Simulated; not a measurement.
## How far is this Ga3As from the hull?

Method: DFT PBE, scalar-relativistic, plane waves, PAW. Settings: cutoff 420 eV, Γ-centred meshes spaced at most about 0.3 Å⁻¹, and about 0.25 Å⁻¹ or finer for metals (2π included), Gaussian smearing. No spin polarisation.

Energies over the elements count from the elements' standard structures at the same level, with no fitted energy shifts.

Temperature and zero-point effects are left out. The reference form of As is held partly by dispersion forces, which this level lacks.

The competitors are the elements and 2 reference phases of this chemical system (from databases or known types: Ga3As, GaAs), relaxed at the same level; other known phases may be missing.

The candidate was reached from: random cell.

```xyz
4
Lattice="1.9292 1.1138 6.5152 -1.9292 1.1138 6.5152 0.0000 -2.2276 6.5152" Properties=species:S:1:pos:R:3 pbc="T T T"
Ga    0.0000    0.0000    2.8167
Ga    0.0000    0.0000    5.8572
Ga    0.0000    0.0000   14.0902
As    0.0000    0.0000   17.3237
```

Q: Where does it stand against these competitors?

A: Not stable. Its formation energy is 0.009 eV/atom. The lowest competing mixture at this composition is this:

```
phase      space group   source  share of atoms  ΔE_f (eV/atom)
   Ga                -  element          0.5000         -0.0013
 GaAs  F-43m (No. 216)      COD          0.5000          -0.352
```

The lowest database cell of Ga (-0.0013) lies slightly below the reference, hence the non-zero entry.

The mixture lies at -0.177 eV/atom, and the candidate lies 186 meV/atom above it. The candidate matches no cell in the subsets of the Crystallography Open Database and the Materials Project at hand. It is metastable at best. Whether it is a true minimum wasn't tested by phonons.
